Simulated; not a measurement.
Ga$_{2}$Pt: strain energy, fitted

Ga$_{2}$Pt, Fm-3m, a = 5.933 Å. The structure is a COD entry; whether it is the stable form wasn't checked. The program: r2SCAN, PAW, 500 eV, Γ-centred 8×8×6 mesh on 6 atoms, Gaussian smearing 0.10 eV; no spin polarisation. Series: uniaxial strain along c, with a, b and atoms relaxed; x is the strain in per cent. The axes a, b, c are those of the computed cell (4.196, 4.196, 5.933 Å), along [1 1 0], [-1 1 0], [0 0 1] of the cell named above. y is the free energy over the unstrained cell, V0 = 17.407 Å³/atom.

```tsv
x (%)	y (meV/atom)
-3.0	?
-2.0	0.65
-1.0	0.10
0.0	0.00
1.0	0.30
2.0	0.99
3.0	2.21
```

**Question.** Fit y = c2 x² + c3 x³ to the other rows, turn c2 into a modulus, and predict the missing energy.

**Answer.** Least squares on the rows shown. y = 0.1977 x² + 0.01694 x³. In eV per unit strain² c2 is 1.977; this is Young's modulus along the axis (E = ½ Y V0 ε²): 2 × 1.977 × 160.2 / (17.407) = 36 GPa. Energies this small carry numerical noise of a few hundredths of a meV. With a term in x⁴ added, the coefficient of x² becomes 0.2220, 12 % more, which shows how far this figure hangs on the form. At x = -3.0 the fit asked for gives 1.32 meV/atom. The run gave 1.76 meV/atom, so the fit is 0.44 meV/atom too low, 20 % of the span of the series, against an rms of 0.06 meV/atom on the fitted rows. The row lies outside the fitted range. With a term in x⁴ added, a fit to the same known rows predicts 1.03 meV/atom, further off still.

Spin–orbit coupling is left out, which can shift energies with elements as heavy as these.

Cost: 7 runs of about 5.7 core-minutes in all, on AMD EPYC 9R45 (Zen 5) (shared hosts).